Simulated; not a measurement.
A run. Input:

Input:
```yaml
crystal:
  lattice:
    - [3.5363387787, 0.0, 0.0]
    - [-1.7681693893, 3.0625592187, 0.0]
    - [0.0, 0.0, 15.2476468937]
  atoms:
    - { symbol: Ga, position: [0.3333333333, 0.6666666667, 0.1710078973] }
    - { symbol: Ga, position: [0.6666666667, 0.3333333333, 0.6710078973] }
    - { symbol: Ga, position: [0.6666666667, 0.3333333333, 0.8289921027] }
    - { symbol: Ga, position: [0.3333333333, 0.6666666667, 0.3289921027] }
    - { symbol: S, position: [0.3333333333, 0.6666666667, 0.6002497051] }
    - { symbol: S, position: [0.6666666667, 0.3333333333, 0.1002497051] }
    - { symbol: S, position: [0.6666666667, 0.3333333333, 0.3997502949] }
    - { symbol: S, position: [0.3333333333, 0.6666666667, 0.8997502949] }
kpoints:
  mp_grid: { grid: [9, 9, 2] }
basis: { xc_grid: 2 }
hamiltonian:
  xc: lda
  pseudopotentials: { kind: paw }
scf:
  occupations: { method: gaussian, width: 0.01 }
relax:
  f_tol: 0.002
  max_steps: 60
  cell: { stress_tol: 0.008 }
output: { eigenvalues: true }
```

Output (shortened):

```
Pseudopotential: Ga, paw, valence charge 13
Pseudopotential: S, paw, valence charge 6
Functional definition: SPW92
Crystal: 8 atoms, lattice volume = 165.136 Å³
Basis set: ecut = 420 eV, 3189 PW (Γ), exchange–correlation on 48×48×216 points (8 copies of the dense FFT grid, shifted against one another)
Bands: 46, of which v1, the nominal top of the filled ones, is band 38 counted from 1 (37 counted from 0)
Symmetry: 24 space group operations
Space group: P63/mmc (ITA 194), of the structure as read, at distance tolerance 5.5e-5 Å
k-points: 24 of 162
SCF iter   1: F=—  HF=-18311.288370 eV  |F-HF|=—  |Δ(HF+E_count)|=         —  Δρ=7.24e-3  dr2=1.07e-1  ethr=1.77e-3  ⟨swp⟩=7.2  Hψ=4353  notcnv=0
preconditioner: auto → Resta (q_TF=auto, 2.397 Å⁻¹)
SCF iter   2: F=—  HF=-18311.263792 eV  |F-HF|=—  |Δ(HF+E_count)|=   2.46e-2  Δρ=3.07e-3  dr2=1.11e-2  ethr=1.41e-4  ⟨swp⟩=2.5  Hψ=1548  notcnv=0  defer=85
SCF iter   3: F=—  HF=-18311.260688 eV  |F-HF|=—  |Δ(HF+E_count)|=   3.10e-3  Δρ=1.06e-3  dr2=1.34e-3  ethr=1.46e-5  ⟨swp⟩=2.7  Hψ=1484  notcnv=0  defer=85
SCF iter   4: F=—  HF=-18311.260423 eV  |F-HF|=—  |Δ(HF+E_count)|=   2.65e-4  Δρ=1.63e-4  dr2=3.30e-5  ethr=1.76e-6  ⟨swp⟩=2.9  Hψ=2003  notcnv=0  defer=85
SCF iter   5: F=—  HF=-18311.260417 eV  |F-HF|=—  |Δ(HF+E_count)|=   5.78e-6  Δρ=8.47e-5  dr2=1.56e-5  ethr=4.34e-8  ⟨swp⟩=2.0  Hψ=1931  notcnv=0  defer=85
SCF iter   6: F=—  HF=-18311.260413 eV  |F-HF|=—  |Δ(HF+E_count)|=   4.53e-6  Δρ=3.52e-5  dr2=3.14e-6  ethr=2.06e-8  ⟨swp⟩=2.0  Hψ=1499  notcnv=0  defer=85
SCF iter   7: F=—  HF=-18311.260412 eV  |F-HF|=—  |Δ(HF+E_count)|=   7.54e-7  Δρ=8.05e-6  dr2=1.75e-7  ethr=4.13e-9  ⟨swp⟩=2.0  Hψ=1931  notcnv=0  defer=85
SCF iter   8: F=-18311.260412 eV  HF=-18311.260412 eV  |F-HF|=7.64e-10  |Δ(HF+E_count)|=   2.83e-8  Δρ=1.13e-6  dr2=3.30e-9  ethr=1.32e-10  ⟨swp⟩=9.0  Hψ=4795  notcnv=0
SCF 1 converged in 8 iterations: F = -18311.260412 eV  dr2 = 3.30e-9
relax step   1: F+E_penalty+E_count = -18311.26041193 eV  Δ(F+E_penalty+E_count) = +0.000e0 eV  max|allowed force component| = 5.555e-3 eV/Å  Δτ_max = 0.0000 Å  P = -0.009 GPa  Ω = 165.136 Å³  (8 SCF iters, dr2 threshold 1.00e-7 eV, accepted)
Crystal: 8 atoms, lattice volume = 165.038 Å³
iter 1 solved again at ethr=1.23e-8 eV; its pass at ethr=3.10e-3 eV (dr2=9.36e-6 eV) is discarded
SCF iter   1: F=—  HF=-18311.260442 eV  |F-HF|=—  |Δ(HF+E_count)|=         —  Δρ=1.21e-4  dr2=9.11e-6  ethr=1.23e-8  ⟨swp⟩=3.0  Hψ=5193  notcnv=0
preconditioner: auto → Resta (q_TF=auto, 2.398 Å⁻¹)
SCF iter   2: F=—  HF=-18311.260438 eV  |F-HF|=—  |Δ(HF+E_count)|=   3.72e-6  Δρ=6.17e-5  dr2=2.40e-6  ethr=1.20e-8  ⟨swp⟩=1.1  Hψ=1128  notcnv=0
SCF iter   3: F=—  HF=-18311.260438 eV  |F-HF|=—  |Δ(HF+E_count)|=   4.56e-7  Δρ=9.30e-6  dr2=2.02e-7  ethr=3.16e-9  ⟨swp⟩=2.1  Hψ=1698  notcnv=0
SCF iter   4: F=—  HF=-18311.260438 eV  |F-HF|=—  |Δ(HF+E_count)|=   9.21e-8  Δρ=3.90e-6  dr2=2.82e-8  ethr=2.66e-10  ⟨swp⟩=2.0  Hψ=2016  notcnv=0
SCF iter   5: F=—  HF=-18311.260438 eV  |F-HF|=—  |Δ(HF+E_count)|=  8.73e-11  Δρ=1.26e-6  dr2=2.75e-9  ethr=3.71e-11  ⟨swp⟩=2.1  Hψ=1923  notcnv=0
SCF iter   6: F=-18311.260438 eV  HF=-18311.260438 eV  |F-HF|=4.00e-11  |Δ(HF+E_count)|=   1.18e-9  Δρ=2.75e-7  dr2=2.85e-10  ethr=2.54e-12  ⟨swp⟩=4.0  Hψ=3304  notcnv=0
SCF 2 converged in 6 iterations: F = -18311.260438 eV  dr2 = 2.85e-10
relax step   2: F+E_penalty+E_count = -18311.26043790 eV  Δ(F+E_penalty+E_count) = -2.597e-5 eV  max|allowed force component| = 1.195e-3 eV/Å  Δτ_max = 0.0014 Å  P = -0.002 GPa  Ω = 165.038 Å³  energy of the carried Pulay correction = +1.651e-5 eV  (6 SCF …
Crystal: 8 atoms, lattice volume = 165.038 Å³
iter 1 solved again at ethr=1.69e-7 eV; its pass at ethr=3.10e-3 eV (dr2=1.28e-4 eV) is discarded
SCF iter   1: F=—  HF=-18311.260433 eV  |F-HF|=—  |Δ(HF+E_count)|=         —  Δρ=6.91e-7  dr2=3.09e-10  ethr=1.69e-7  ⟨swp⟩=3.1  Hψ=7517  notcnv=0
preconditioner: auto → Resta (q_TF=auto, 2.398 Å⁻¹)
SCF iter   2: F=—  HF=-18311.260429 eV  |F-HF|=—  |Δ(HF+E_count)|=   4.06e-6  Δρ=4.21e-7  dr2=2.88e-10  ethr=1.00e-12  ⟨swp⟩=4.0  Hψ=3027  notcnv=0
SCF iter   3: F=—  HF=-18311.260429 eV  |F-HF|=—  |Δ(HF+E_count)|=  1.82e-11  Δρ=2.28e-7  dr2=9.63e-11  ethr=1.00e-12  ⟨swp⟩=1.0  Hψ=1104  notcnv=0
SCF iter   4: F=—  HF=-18311.260429 eV  |F-HF|=—  |Δ(HF+E_count)|=  2.18e-11  Δρ=6.92e-8  dr2=9.86e-12  ethr=1.00e-12  ⟨swp⟩=1.0  Hψ=1104  notcnv=0
SCF iter   5: F=—  HF=-18311.260429 eV  |F-HF|=—  |Δ(HF+E_count)|=    0.00e0  Δρ=3.46e-8  dr2=3.18e-12  ethr=1.00e-12  ⟨swp⟩=1.0  Hψ=1104  notcnv=0
SCF iter   6: F=-18311.260429 eV  HF=-18311.260429 eV  |F-HF|=1.82e-11  |Δ(HF+E_count)|=  7.28e-12  Δρ=1.14e-8  dr2=2.30e-13  ethr=1.00e-12  ⟨swp⟩=5.0  Hψ=4043  notcnv=0
SCF 3 converged in 6 iterations: F = -18311.260429 eV  dr2 = 2.30e-13
relax step   3: F+E_penalty+E_count = -18311.26042906 eV  Δ(F+E_penalty+E_count) = +8.840e-6 eV  max|allowed force component| = 1.194e-3 eV/Å  Δτ_max = 0.0000 Å  P = -0.003 GPa  Ω = 165.038 Å³  stress off target by 4.45e-3 GPa  SCF on the basis re-selected at …
basis re-selected at this cell: Δ(F+E_penalty+E_count) = +8.840e-6 eV, ΔP =  0.000 GPa vs the last step
the relaxation is at rest under the 24 symmetry operations that the run kept from its start: a minimum is not shown …
SCF converged after 6 iterations
Stability not checked: this state was not tested for a lower state beside it, because too few of the mixer's solves of this state at the end of the SCF gave a …
Free energy (F): -18311.260429 eV
Harris-Foulkes:  -18311.260429 eV  (|F-HF|=1.82e-11)
Internal energy: -18311.260429 eV  (E = F + TS)
E sigma→0 (E₀):  -18311.260429 eV
Fermi energy:    7.336779 eV
--- Per-component energies (eV) ---
  E_band       = -307.677466
  E_kinetic    = 894.670600
  E_local      = -9933.381822  (includes V_loc(G=0)·N_el)
  E_nonlocal   = 1826.533253
  E_hartree    = 4584.852840
  E_xc         = -661.040590
  E_vxc        = -586.334028  (∫ρ·V_xc dr)
  E_paw        = -9927.340176  (= ΣΔE_a)
  E_vpaw       = -1678.870656  (= ΣTr[D̂ρ^β])
  E_aug_tail   = -0.000482  (compensation charges beyond the density's cutoff)
  E_ewald      = -5103.080761
  E_core_change = 7.526710  (= ΣΔE_core)
  E_smearing   =  0.000000  (= −TS)
  E_closure    = 0.000000  (closes the sum)
  Σ components = -18311.260429   (vs F -18311.260429, Δ=0.00e0)
  [band-id]    e_kinetic+e_local+e_nonlocal+2·e_hartree+e_vxc+e_vpaw+e_augmentation_tail = -307.677455   (vs E_band -307.677466, Δ=1.07e-5)
--- Forces (eV/Å), atoms counted from 1 ---
  atom   1  Ga     0.00000000     0.00000000    -0.00059270
  atom   2  Ga     0.00000000     0.00000000    -0.00059270
  atom   3  Ga     0.00000000     0.00000000     0.00059270
  atom   4  Ga     0.00000000     0.00000000     0.00059270
  atom   5  S      0.00000000     0.00000000     0.00119448
  atom   6  S      0.00000000     0.00000000     0.00119448
  atom   7  S      0.00000000     0.00000000    -0.00119448
  atom   8  S      0.00000000     0.00000000    -0.00119448
  max |Σ_I F_I| component: 9.25e-18 eV/Å
--- Stress (GPa, compression-positive) ---
       -0.001652       0.000000       0.000000
        0.000000      -0.001652       0.000000
        0.000000       0.000000      -0.004451
  P = ⅓ Tr σ = -0.0026 GPa (-0.026 kbar)
--- Band table (eV; the first three rows and the last of 24) ---
  k-point 0: bands = ["-8.5643", "-8.5597", "-8.4098", "-8.4098", "-8.4095", "-8.4095", "-8.3457", "-8.3457", "-8.3456", "-8.3456", "-8.3165", "-8.3165", "-8.3165", "-8.3165", "-8.2904", "-8.2603", "-8.1480", "-8.1480", "-8.1479", "-8.1479", "-7.8495", …
  k-point 1: bands = ["-8.5620", "-8.5620", "-8.4096", "-8.4096", "-8.4096", "-8.4096", "-8.3456", "-8.3456", "-8.3456", "-8.3456", "-8.3165", "-8.3165", "-8.3165", "-8.3165", "-8.2765", "-8.2765", "-8.1480", "-8.1480", "-8.1480", "-8.1480", "-7.7687", …
  k-point 2: bands = ["-8.5772", "-8.5695", "-8.4510", "-8.4448", "-8.4408", "-8.4234", "-8.4053", "-8.4051", "-8.3370", "-8.3369", "-8.3211", "-8.3209", "-8.3127", "-8.3126", "-8.2266", "-8.2176", "-8.1491", "-8.1489", "-8.1298", "-8.1297", "-7.6562", …
  k-point 23: bands = ["-8.7072", "-8.7072", "-8.6352", "-8.6352", "-8.4712", "-8.4712", "-8.4178", "-8.4178", "-8.3233", "-8.3233", "-8.2915", "-8.2915", "-8.2815", "-8.2815", "-8.1910", "-8.1910", "-8.1790", "-8.1790", "-8.0121", "-8.0121", "-5.5462", …
--- Relaxed structure (2 steps of the walk, 2 accepted, 1 SCFs on fresh bases) ---
  F+E_penalty+E_count = -18311.26042906 eV   max|allowed force component| = 1.194e-3 eV/Å   (the final SCF, on the basis selected at the relaxed cell)
  cell:  # Å, volume = 165.0380 Å³
    - [3.5365221222805925, -2.8868984721874825e-11, 0.0]
    - [-1.768261061115295, 3.062717998955084, 0.0]
    - [0.0, 1.817396387854497e-19, 15.237034579467533]
  atoms:
    - { symbol: Ga, position: [0.3333333333333333, 0.6666666666666665, 0.1709411059094061] }
    - { symbol: Ga, position: [0.6666666666666667, 0.33333333333333326, 0.670941105909406] }
    - { symbol: Ga, position: [0.6666666666666667, 0.33333333333333326, 0.8290588940905939] }
    - { symbol: Ga, position: [0.3333333333333333, 0.6666666666666665, 0.3290588940905938] }
    - { symbol: S, position: [0.3333333333333333, 0.6666666666666665, 0.6001561801086438] }
    - { symbol: S, position: [0.6666666666666667, 0.33333333333333326, 0.10015618010864391] }
    - { symbol: S, position: [0.6666666666666667, 0.33333333333333326, 0.39984381989135603] }
    - { symbol: S, position: [0.3333333333333333, 0.6666666666666665, 0.899843819891356] }
```

Cost: around 50 core-seconds (rough) on shared cores.

Space group P6_3/mmc. The cell was relaxed with LDA under the symmetry of its start. A crystal of weakly bound layers computed without a dispersion correction: the cell and the soft elastic constants depend strongly on that. Scalar-relativistic: spin–orbit coupling is off unless named, which matters more the heavier the elements.

Potentials: the later of the program's two PAW sets.

The program is a plane-wave DFT code.
